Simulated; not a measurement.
Cu₂Te in space group Pn-3m (No. 224; Cu on 4c, Te on 2a) at seven volumes, the unnamed program at the PBE level (PAW), scaled uniformly. One row is withheld.

```csv
V (Å³/atom),P (GPa),gap on the k-mesh (eV)
27.357,4.69,1.97
28.259,?,?
29.160,1.30,2.05
30.062,0.00,1.94
30.964,-1.10,1.83
31.866,-2.02,1.73
32.768,-2.79,1.63
```

Problem. Fit the shown pressures and predict the withheld one.

Solution. P = (3/2)B₀(x^(7/2) − x^(5/2))[1 + (3/4)(B′ − 4)(x − 1)] with x = (V₀/V)^(2/3). Least squares on the six rows gives V₀ = 30.060 Å³/atom, B₀ = 39.7 GPa, B′ = 4.77. At V = 28.259, x = 1.0420 and P = 2.84 GPa. The run itself gave 2.85 GPa.

Problem. Do the same for the gap.

Solution. A parabola in y = ln(V/V₀) gives E_g = 1.95 + (-2.3)y + (-20)y² eV; at y = -0.0618 that is 2.01 eV. The run gave 2.05 eV. The parabola is a poor form here: from 29.160 Å³/atom up the gap falls almost linearly, while at the smallest volume it is lower again. Such a bend is typical of a change in which states form the band edges, and a single smooth curve rounds it off. The gaps are read on a 5×5×5 k-mesh, which can miss the true band edges.

A made-up cell: these elements were put on the sites of a structure type; neither database checked (COD, Materials Project) lists it. Whether it is the stable phase at ambient conditions was not checked. The PBE relaxation kept the symmetry of its start; its stability against distortions is not shown here. The run is not spin-polarised. Scalar-relativistic: spin–orbit coupling is off unless named, which matters more the heavier the elements.

Potentials: the later of the program's two PAW sets.
